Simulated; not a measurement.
## Computed properties of Eu

Eu:
```xyz
2
Lattice="1.9890 -3.4461 0.0000 1.9890 3.4461 0.0000 0.0000 0.0000 6.2856" Properties=species:S:1:pos:R:3 pbc="T T T"
Eu     1.9890    -2.2978     4.7142
Eu     1.9890     2.2978     1.5714
```
The run started spin-polarised and ended ferromagnetic.

Space group P6_3/mmc (No. 194), hcp (Mg type); conventional cell a = b = 3.978 Å, c = 6.286 Å, α = β = 90.00°, γ = 120.00°.

Method: r²SCAN (plane waves, PAW). Geometry: relaxed at this level of theory. Other levels are named where they apply.

**Cell and energy**

| Quantity | Value |
|---|---|
| Volume per atom | 43.08 Å³ |
| Density | 5.86 g/cm³ |

**Electronic structure**

| Quantity | Value |
|---|---|
| Electronic character | metallic (no gap) |
| Density of states at the Fermi level | 1.9 states/eV per atom (mean over ±0.08 eV) |

**Magnetism**

| Property | Value |
|---|---|
| Magnetic order | ferromagnetic |
| Net moment | 8.19 μB per atom |

The first step of the workflow began from a Materials Project structure, measured or hypothetical; the Crystallography Open Database copy checked does not list it. It is not the phase usual at ambient conditions (space group No. 229). The r²SCAN relaxation kept the symmetry of its start; whether a distortion lowers the energy is not shown. Spin order of the final state: ferromagnetic, chosen from 5 collinear starts compared on coarse meshes (ties went to the first, and starts can fall back to one state), not a proven ground state. Caveat: open 4f shells can settle in a state that is not the lowest. Other orbital occupations within this spin state were not tried. No Hubbard U is applied. Point labels and valley counts follow the cell and symmetry of the run, lower than the named group. Axis ratios of metals converge slowly with the k-mesh, so a and c are less sure than the volume. Scalar-relativistic: spin–orbit coupling is off unless named, which matters more the heavier the elements.

Potentials: the earlier of the program's two PAW sets. The files were generated under PBE; for other functionals the program regenerates the frozen cores, and for LDA and PBEsol the local potential too.
